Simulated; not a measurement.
Input and command of a plane-wave DFT calculation:

```yaml
crystal:
  lattice:
    - [3.160642067, -4.2674730588, 0.0]
    - [3.160642067, 4.2674730588, 0.0]
    - [-1.7109278624, 0.0, 3.8350509998]
  atoms:
    - { symbol: Zn, position: [0.2439836268, 0.4871029047, 0.9270835997] }
    - { symbol: Zn, position: [0.1017120304, 0.8982879696, 0.75] }
    - { symbol: Zn, position: [0.7560163732, 0.5128970953, 0.0729164003] }
    - { symbol: Zn, position: [0.5128970953, 0.7560163732, 0.5729164003] }
    - { symbol: Zn, position: [0.4871029047, 0.2439836268, 0.4270835997] }
    - { symbol: Zn, position: [0.8982879696, 0.1017120304, 0.25] }
    - { symbol: C, position: [0.8381639955, 0.1618360045, 0.75], spin: 1.0 }
    - { symbol: C, position: [0.1618360045, 0.8381639955, 0.25], spin: 1.0 }
basis:
  ecutwfc: 420
kpoints:
  mp_grid: { grid: [4, 4, 6] }
hamiltonian:
  xc: pbe
scf:
  occupations: { method: gaussian, width: 0.1 }
  lower_state_search: "off"
output:
  forces: true
  stress: true
  eigenvalues: true
  populations: true
magnetization:
  spin_polarized: true
```

```bash
dft run input.yaml --threads 1 --pin off --max-ram 2560MiB --backend cpu --events-out ev --progress --plain --runs-dir out
```

Processor: AMD EPYC 9B45 (Zen 5), 1 thread, on a host shared with other jobs.

Task: Estimate time, memory and problem size.

Result: About 14 s on 1 thread of AMD EPYC 9B45 (Zen 5), with other jobs on the host, peak memory 0.59 GiB. It solves 50 bands at 34 k points (the mesh reduced by the symmetry that the task leaves, which can be less than the crystal's) with about 2001 plane waves, in 16 SCF iterations.
